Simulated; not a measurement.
Values for one crystal, relaxed and computed with r²SCAN in a plane-wave PAW code; other levels are named.

| Quantity | Result |
|---|---|
| Volume per atom | 11.89 Å³ |
| Band gap | 2.34 eV (smallest direct gap 2.35 eV) |
| Elastic constants (relaxed ions, GPa) | C11 = 276, C12 = 126, C13 = 121, C33 = 389, C44 = 91.0, C66 = 103 |
| Debye temperature from the elastic constants | 583 K |
| Hole effective mass | 0.41, 1.7, 1.8 mₑ (principal values) |
| Pressure derivative B′ | 4.1 |
| HSE06 gap on the r²SCAN cell | 3.19 eV |

Question: Which of these materials gives this?
A. NiO, nearly rock salt
B. GaN, P4_2/mnm (Ga on 4g, N on 4f)
C. AlN, rock salt
D. AlN, wurtzite

Answer: B, GaN, P4_2/mnm (Ga on 4g, N on 4f)

The start of the workflow was typed in or built on a structure type; neither database checked (COD, Materials Project) lists it. It is not the phase usual at ambient conditions (wurtzite, space group No. 186). The r²SCAN relaxation kept the symmetry of its start; whether a distortion lowers the energy is not shown. Spin–orbit coupling is left out wherever it is not named.

Potentials: the later of the program's two PAW sets.
